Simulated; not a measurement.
## KBRu: balancing the decomposition

The calculation used DFT PBE, scalar-relativistic, plane waves, PAW. Settings: cutoff 420 eV, Γ-centred meshes spaced at most about 0.3 Å⁻¹, and about 0.25 Å⁻¹ or finer for metals (2π included), Gaussian smearing. No spin polarisation.

Energies over the elements count from the elements' standard structures at the same level, with no fitted energy shifts.

All energies are static (0 K, no zero-point motion).

A trial structure of KBRu (reached from: BaZnSi type (P6_3/mmc); relaxed: space group P6_3/mmc (No. 194), a = 3.486 Å, c = 11.159 Å) has a formation energy of 0.403 eV/atom. At its composition the lowest mixture among the elements and 5 reference phases computed alike (others may be missing) consists of these:

```tsv
phase	source	ΔE_f (eV/atom)
K (solid)	element	-0.001
Ru (solid)	element	0.000
B3Ru2 (P6_3/mmc)	COD	-0.330
```

The lowest database cell of K (-0.001) lies slightly below the reference, hence the non-zero entry.

**Question.** Write the balanced decomposition and find its energy per atom, per formula unit and per mole of formula units.

**Answer.** Balancing K, B and Ru gives 3 KBRu → 3 K + Ru + B3Ru2. The left side holds 9 atoms, and the products take 3/9 (K), 1/9 (Ru) and 5/9 (B3Ru2) of them. The mixture therefore lies at 3/9 × (-0.001) + 1/9 × (0.000) + 5/9 × (-0.330) = -0.184 eV/atom. The reaction energy is -0.184 − (0.403) = -0.587 eV/atom. Times 3 atoms that is -1.761 eV per KBRu, and times 96.485 it is -170 kJ per mole of KBRu. Decomposition is downhill, so the trial structure is unstable against this mixture.
